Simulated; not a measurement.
VGe2P4:
```xyz
7
Lattice="3.5399 0.0000 0.0000 -1.7699 3.0656 0.0000 0.0000 0.0000 45.0000" Properties=species:S:1:pos:R:3 pbc="T T F"
P      0.0000     2.0437    17.8045
Ge     1.7699     1.0219    18.8702
P      1.7699     1.0219    21.1813
V      0.0000     0.0000    22.5000
P      1.7699     1.0219    23.8187
Ge     1.7699     1.0219    26.1298
P      0.0000     2.0437    27.1955
```
The run is spin-polarised, in the one order tried: ferromagnetic.
The layer is periodic in x and y and isolated along z.

Relaxed with r²SCAN+D4.

All from plane-wave PAW r²SCAN+D4, unless another level is named. Give the net moment.

0.14 μB per atom.

And the Bader charges?

P -0.84 to -0.53, Ge +0.71, V +1.32 e.

Space group P-6m2 (MA2Z4 (prismatic core, outer Z over the empty site)-type). The layer was typed in or built on a layer type; whether it exists free-standing was not checked. The cell was relaxed with r²SCAN+D4 under the symmetry of its start; its stability against distortions is not shown here. Magnetic state: ferromagnetic, the only order run, not a proven ground state. The cell computed holds one magnetic atom, so no antiferromagnetic order was within reach. Other orbital occupations within this spin state were not tried.

Potentials: the later of the program's two PAW sets.
